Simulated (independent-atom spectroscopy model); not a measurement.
Sn₂Pb₂O₇: ion backscattering

Material: Sn₂Pb₂O₇, density 8.16 g/cm³ (from a DFT-relaxed cell). Calculated for a thin film: kinematic factor at the mean atomic weight, Rutherford cross section in the laboratory frame with L'Ecuyer screening, area = atoms × cross section. Energy loss, isotope splitting and nuclear resonances are left out, resolution is ideal, and atoms about as light as the ion give no peak.

Input settings:

```yaml
task: "rbs"
elements: ["Sn", "Pb", "O"]
counts: [2, 2, 7]
density: 8.16   # g/cm^3
ion: "He"
ion_energy: 2.0   # MeV
scattering_angle: 150   # deg
```

Conditions: 2 MeV ⁴He ions, scattering angle 150°.

```
energy (keV)  assignment  relative intensity  kinematic factor  cross section (b/sr)
         770           O                 3.0            0.3848                0.0850
        1763          Sn                37.5            0.8817                  3.68
        1861          Pb               100.0            0.9304                  9.83
```

Q: How do the shares of the listed intensity compare with the atomic fractions?

A: Pb: 71.2 % of the intensity, 18.2 % of the atoms; Sn: 26.7 % of the intensity, 18.2 % of the atoms; O: 2.2 % of the intensity, 63.6 % of the atoms. The Rutherford cross section grows roughly as Z².
